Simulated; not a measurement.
V₂NTe₂:
```
CELL_PARAMETERS angstrom
      3.25913     0.00000     0.00000
     -1.62956     2.82249     0.00000
      0.00000     0.00000    38.00000
ATOMIC_POSITIONS crystal
  Te 0.33333 0.66667 0.42277
  V  0.66667 0.33333 0.47569
  N  0.00000 0.00000 0.50000
  V  0.33333 0.66667 0.52431
  Te 0.66667 0.33333 0.57723
```
Free-standing layer in the xy plane with vacuum along z and no interaction between images.

Relaxed with PBE. Special points in fractions of this cell's reciprocal vectors: Γ (0.000, 0.000, 0.000); M (0.500, 0.000, 0.000); K (0.333, 0.333, 0.000).

Question: List the band energies nearest the Fermi level at these points for PBE with spin–orbit coupling (plane waves, PAW).

Answer: In eV from the Fermi level; about four levels below and three above (degenerate sets whole), none deeper than 8.9 eV; points with the same levels are listed once.

```
k                    below                above
-  -----------------------  -------------------
Γ  -0.20 -0.20 -0.10 -0.10  0.36 0.36 1.02 1.02
M  -0.92 -0.92 -0.80 -0.80  0.37 0.37 0.50 0.50
K  -0.36 -0.36 -0.35 -0.35  0.98 0.98 1.14 1.14
```

Space group P-3m1 (M2XT2 MXene (fcc sites)-type). The layer was typed in or built on a layer type; whether it exists free-standing was not checked. The PBE relaxation kept the symmetry of its start; its stability against distortions is not shown here. The workflow began spin-polarised and lost its moments.

Potentials: the later of the program's two PAW sets.
